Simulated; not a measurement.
AgI (zinc blende, F-43m), the unnamed program at the PBEsol level (PAW): ε∞ = 5.58, cell volume 67.09 Å³. Infrared-active transverse modes:

```tsv
ω_TO (cm⁻¹)	oscillator strength S_xx (e²/amu)
106.7	0.02507
```

### Question
Compute the static dielectric constant.

### Answer
Each mode adds (4.921e7/V) S/ω²: 1.61. So ε0 = 7.20.

### Question
What LO frequency does the Lyddane–Sachs–Teller relation give?

### Answer
ω_LO = ω_TO √(ε0/ε∞) = 121 cm⁻¹.

Symmetry was held in the PBEsol relaxation. The run is not spin-polarised. Spin–orbit coupling is left out wherever it is not named.

Potentials: the earlier of the program's two PAW sets. The files were generated under PBE; for other functionals the program regenerates the frozen cores, and for LDA and PBEsol the local potential too.
